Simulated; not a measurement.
TaW:
```
CELL_PARAMETERS angstrom
      0.00000     2.65657     2.65657
      2.65657     0.00000     2.65657
      2.65657     2.65657     0.00000
ATOMIC_POSITIONS crystal
  Ta 0.00000 0.00000 0.00000
  W  0.50000 0.50000 0.50000
```

Relaxed with PBEsol. Special points in fractions of this cell's reciprocal vectors: Γ (0.000, 0.000, 0.000); X (0.500, 0.000, 0.500); U (0.625, 0.250, 0.625); K (0.375, 0.375, 0.750); L (0.500, 0.500, 0.500); W (0.500, 0.250, 0.750).

Q: List the band energies nearest the Fermi level at these points for PBEsol with spin–orbit coupling in a plane-wave PAW code.

A: In eV from the Fermi level; about four levels below and three above (degenerate sets whole), none deeper than 8.9 eV; points with the same levels are listed once.

```csv
k,below,above
Γ,-3.33 -3.33 -3.33 -3.33 -3.04 -3.04,5.54 5.54 5.54 5.54
X,-2.18 -2.18 -0.35 -0.35,1.27 1.27 1.60 1.60
U,-1.95 -1.95 -1.66 -1.66,0.55 0.55 2.35 2.35
L,-0.14 -0.14 -0.14 -0.14,0.79 0.79 1.28 1.28
W,-3.01 -3.01 -0.31 -0.31,0.24 0.24 1.53 1.53
```

Space group Fm-3m (rock salt). The start of the workflow was typed in or built on a structure type; neither database checked (COD, Materials Project) lists it. Its standing as an ambient phase is unchecked. The PBEsol relaxation kept the symmetry of its start. At this level the phase is mechanically unstable. The run is not spin-polarised. Its formation energy is positive at this level, so the cell may be metastable or incomplete.

Potentials: the earlier of the program's two PAW sets. The files were generated under PBE; for other functionals the program regenerates the frozen cores, and for LDA and PBEsol the local potential too.
